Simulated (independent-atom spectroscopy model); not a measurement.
Simulated without chemical shifts from Dirac-Slater cross sections, dipole angular factors and TPP-2M paths; analyser transmission is flat. The TPP-2M gap parameter is set to 0, which shortens the paths if the solid is an insulator. At this photon energy non-dipole terms are ignored and TPP-2M is extrapolated. Listed are full shells bound by more than 14 eV, with kinetic energy above 150 eV and area above 1 % of the strongest (a doublet is listed only if both partners pass the cuts on binding and kinetic energy, and then whole if its stronger partner passes 1 %); Auger lines and the 2s levels of N, O and F are left out, and shallow levels are bands in real solids. Conditions: photon energy 2984.3 eV, 54.7° between source and analyser; density 7.033 g/cm³.

Q: Every element of the compound shows at least one peak. Which elements are present, and in what ratio?

| binding energy (eV) | relative intensity |
| --- | --- |
| 21.6 | 6.4 |
| 23.5 | 5.1 |
| 32.1 | 11.6 |
| 32.7 | 3.4 |
| 33.3 | 8.2 |
| 42.2 | 1.8 |
| 69.7 | 1.7 |
| 95.6 | 31.9 |
| 153.2 | 10.7 |
| 226.4 | 28.2 |
| 237.9 | 20.2 |
| 400.9 | 21.3 |
| 463.4 | 10.2 |
| 528.2 | 77.0 |
| 532.0 | 42.6 |
| 537.5 | 54.0 |
| 563.4 | 8.1 |
| 766.4 | 93.2 |
| 812.7 | 48.2 |
| 940.0 | 37.6 |
| 1735.0 | 100.0 |
| 1793.0 | 68.7 |
| 2194.0 | 35.6 |
| 2469.0 | 11.5 |
| 2708.0 | 5.3 |

In this model the signal per atom, relative to the largest, is 1.00 for the peak at 1735.0, 0.311 for the peak at 766.4, 0.0533 for the peak at 532.0.

A: TaSb₃O₈. Assignments: 21.6 Ta 4f7/2, 23.5 Ta 4f5/2, 32.1 Sb 4d5/2, 32.7 Ta 5p3/2, 33.3 Sb 4d3/2, 42.2 Ta 5p1/2, 69.7 Ta 5s, 95.6 Sb 4p, 153.2 Sb 4s, 226.4 Ta 4d5/2, 237.9 Ta 4d3/2, 400.9 Ta 4p3/2, 463.4 Ta 4p1/2, 528.2 Sb 3d5/2, 532.0 O 1s, 537.5 Sb 3d3/2, 563.4 Ta 4s, 766.4 Sb 3p3/2, 812.7 Sb 3p1/2, 940.0 Sb 3s, 1735.0 Ta 3d5/2, 1793.0 Ta 3d3/2, 2194.0 Ta 3p3/2, 2469.0 Ta 3p1/2, 2708.0 Ta 3s. Intensity over signal per atom gives Ta 100.0/1.00 ≈ 100, Sb 93.2/0.311 ≈ 300, O 42.6/0.0533 ≈ 800, in the ratio 1 : 3 : 8.
